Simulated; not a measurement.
# How the vibrations of FeNi change with volume

Level of theory: DFT PBEsol, scalar-relativistic, plane waves, PAW. Plane waves to 420 eV; Γ-centred k mesh 16×16×12; Gaussian smearing of 0.20 eV. Collinear spin, site moments 2.5, 0.7 μB. Phonons by linear response, acoustic sum rule imposed.

Equilibrium structure at this level:
```cif
data_structure
_symmetry_space_group_name_H-M 'P 1'
_symmetry_Int_Tables_number 1
_cell_length_a 2.4680
_cell_length_b 2.4680
_cell_length_c 3.5334
_cell_angle_alpha 90.000
_cell_angle_beta 90.000
_cell_angle_gamma 90.000
_cell_volume 21.52
loop_
_atom_site_label
_atom_site_type_symbol
_atom_site_fract_x
_atom_site_fract_y
_atom_site_fract_z
_atom_site_occupancy
Fe1 Fe 0.00000 0.00000 0.00000 1
Ni1 Ni 0.50000 0.50000 0.50000 1
```

In a metal, frequencies depend on the k mesh and the smearing, soft modes most.

Cells at 0.98 and 1.02 times the equilibrium volume were relaxed in shape and atoms as far as symmetry leaves them free; γ = −d ln ν / d ln V, modes matched by rank.

(1) Give the optical frequencies at Γ (cm⁻¹) at the three volumes and the mode Grüneisen parameters.

(2) What pressures hold the two strained cells, and what bulk modulus follows?

Results:

(1)
| 0.98 V | V | 1.02 V | γ | degeneracy |
| --- | --- | --- | --- | --- |
| 221 | 214 | 207 | 1.64 | 2 |
| 312 | 300 | 289 | 1.90 | 1 |

(2) 4.39 GPa at 0.98 V and -3.93 GPa at 1.02 V, so B = −dP/d ln V ≈ 208 GPa.

Wall-clock times, where recorded: PBEsol cell relaxation (2 atoms), 81 s; PBEsol fixed-volume relaxation (2 runs, 2 atoms), 1.7 min each; PBEsol phonon run (3 runs), 3.6 to 4.6 min each. They ran on one thread of Arm Neoverse V2. The times give a sense of scale, and aren't a controlled comparison. The hosts were shared, and the program was a development build.
